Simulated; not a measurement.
La2SeO2:
```yaml
crystal:
  lattice:
    - [4.10078, 0.00000, 0.00000]
    - [-2.05039, 3.55138, 0.00000]
    - [0.00000, 0.00000, 7.18617]
  atoms:
    - { symbol: La, position: [0.33333, 0.66667, 0.28846] }
    - { symbol: La, position: [0.66667, 0.33333, 0.71154] }
    - { symbol: O, position: [0.33333, 0.66667, 0.62393] }
    - { symbol: O, position: [0.66667, 0.33333, 0.37607] }
    - { symbol: Se, position: [0.00000, 0.00000, 0.00000] }
```

Relaxed with PBE. Special points in fractions of this cell's reciprocal vectors: Γ (0.000, 0.000, 0.000); M (0.500, 0.000, 0.000); K (0.333, 0.333, 0.000); A (0.000, 0.000, 0.500); L (0.500, 0.000, 0.500); H (0.333, 0.333, 0.500).

**Question.** List the band energies nearest the valence-band maximum at these points for DFT-PBE with PAW potentials.

**Answer.** In eV from the valence-band maximum; about four levels below and three above (degenerate sets whole), none deeper than 8.9 eV; points with the same levels are listed once.

```
k                    below                above
-  -----------------------  -------------------
Γ  -2.62 -0.62 -0.11 -0.11       2.41 3.61 3.61
M  -1.82 -1.69 -1.11 -0.59       2.57 3.42 3.74
K  -1.62 -1.61 -1.61 -1.20  2.45 3.62 3.73 3.73
A    -1.73 -1.57 0.00 0.00  2.80 3.28 3.67 3.67
L  -1.73 -1.55 -0.90 -0.71       2.98 3.12 3.70
H  -1.33 -1.30 -0.91 -0.91  2.78 3.49 3.69 3.69
```

Space group P-3m1. The workflow started from an entry of the Crystallography Open Database (COD). Whether it is the stable phase at ambient conditions was not checked. The cell was relaxed with PBE under the symmetry of its start; whether a distortion lowers the energy is not shown. Scalar-relativistic: spin–orbit coupling is off unless named, which matters more the heavier the elements.

Potentials: the later of the program's two PAW sets.
